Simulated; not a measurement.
Total density of states per atom from the unnamed program at the r²SCAN+D4 level (PAW), in 0.25 eV bins, energy from the Fermi level:

```
E (eV) | states/eV/atom
    -5.45 |  0.00
    -5.20 | ######### 0.30
    -4.95 | ########## 0.32
    -4.70 | ########## 0.32
    -4.45 | ########## 0.32
    -4.20 | ########## 0.32
    -3.95 | ########## 0.32
    -3.70 | ########## 0.32
    -3.45 | ########## 0.32
    -3.20 | ########## 0.33
    -2.95 | ########## 0.33
    -2.70 | ########## 0.33
    -2.45 | ########## 0.33
    -2.20 | ########## 0.33
    -1.95 | ########## 0.34
    -1.70 | ########## 0.34
    -1.45 | ########### 0.35
    -1.20 | ########### 0.35
    -0.95 | ########### 0.36
    -0.70 | ############ 0.39
    -0.45 | ####################### 0.76
    -0.20 | ###################### 0.73
     0.05 | ################## 0.59
     0.30 | ################ 0.53
     0.55 | ############## 0.47
     0.80 | ############# 0.43
     1.05 | ################## 0.59
     1.30 | #################### 0.65
     1.55 | ##################### 0.70
     1.80 | ########################## 0.84
     2.05 | ###################### 0.72
     2.30 | ##################### 0.68
     2.55 | ##################### 0.67
     2.80 | ##################### 0.69
     3.05 | ######################### 0.81
     3.30 | ############################## 0.98
```

**Question.** Which compound is it?
(A) Ti, flat triangular-type layer
(B) Te, flat triangular-type layer
(C) Mg, flat triangular-type layer
(D) P, flat triangular-type layer

**Answer.** C, Mg, flat triangular-type layer

Space group P6/mmm (flat triangular-type). The layer was typed in or built on a layer type; whether it exists free-standing was not checked. It is flat by the symmetry kept. The cell was relaxed with r²SCAN+D4 under the symmetry of its start; whether a distortion lowers the energy is not shown. The pairwise dispersion correction was not fitted to metals.

Potentials: the later of the program's two PAW sets.
